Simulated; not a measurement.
An input:

Input:
```yaml
crystal:
  lattice:
    - [3.1794511553, 0.0, 0.0]
    - [-1.5897255777, 2.7534854706, 0.0]
    - [0.0, 0.0, 5.2743450637]
  atoms:
    - { symbol: B, position: [0.6666666667, 0.3333333333, 0.5004468847] }
    - { symbol: B, position: [0.3333333333, 0.6666666667, 0.0004468847] }
    - { symbol: P, position: [0.6666666667, 0.3333333333, 0.8745531153] }
    - { symbol: P, position: [0.3333333333, 0.6666666667, 0.3745531153] }
kpoints:
  mp_grid: { grid: [10, 10, 5] }
basis: { xc_grid: 2 }
hamiltonian:
  xc: pbesol
  pseudopotentials: { paw: { folder: ./paw }, kind: paw }
scf:
  occupations: { method: gaussian, width: 0.01 }
relax:
  f_tol: 0.002
  max_steps: 60
  cell: { stress_tol: 0.03 }
output: { eigenvalues: true }
```

How many symmetry operations and irreducible k-points will the run report?

12 operations, 42 of 500 k-points.

With a cutoff of 420 eV, how many plane waves at Γ?

893.

It took very roughly 3 core-seconds on shared server cores.

Space group P6_3mc (wurtzite). The first step of the workflow began from a Materials Project structure, measured or hypothetical; the Crystallography Open Database copy checked does not list it. It is not the phase usual at ambient conditions (space group No. 216). The cell was relaxed with PBEsol under the symmetry of its start; whether a distortion lowers the energy is not shown.

Potentials: the earlier of the program's two PAW sets. The files were generated under PBE; for other functionals the program regenerates the frozen cores, and for LDA and PBEsol the local potential too.

The program is a plane-wave DFT code.
